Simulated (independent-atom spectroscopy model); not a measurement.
**X-ray reflectivity of HfN / SiC**

Calculated: specular X-ray reflectivity by Parratt recursion with Névot-Croce roughness and Henke factors; no beam divergence or background; θ is the grazing angle of incidence, not 2θ. Photon energy 10000 eV; layers from the top.

```
layer  density (g/cm³)  thickness (nm)  roughness of its top (nm)
  HfN            12.78            6.66                       0.89
  SiC             3.21       substrate                       0.16
```

```
θ (°)  log₁₀ R
  0.1    -0.04
 0.15    -0.06
  0.2    -0.10
 0.25    -0.20
  0.3    -0.32
 0.35    -0.47
  0.4    -0.69
 0.45    -0.98
  0.5    -1.36
 0.55    -1.87
  0.6    -2.67
 0.65    -4.21
  0.7    -2.97
 0.75    -2.65
  0.8    -2.57
 0.85    -2.62
  0.9    -2.76
 0.95    -2.98
    1    -3.28
 1.05    -3.65
  1.1    -3.98
 1.15    -4.03
  1.2    -3.90
 1.25    -3.80
  1.3    -3.78
 1.35    -3.82
  1.4    -3.90
 1.45    -4.01
  1.5    -4.14
 1.55    -4.25
  1.6    -4.34
 1.65    -4.40
  1.7    -4.44
 1.75    -4.47
  1.8    -4.50
 1.85    -4.54
  1.9    -4.60
 1.95    -4.65
    2    -4.71
 2.05    -4.77
```

The reflectivity stays below one half from 0.3° on. Away from its ends the grid shows 2 minima deeper than 0.02 in log₁₀ R, and log₁₀ R is -4.8 at 2.05°.
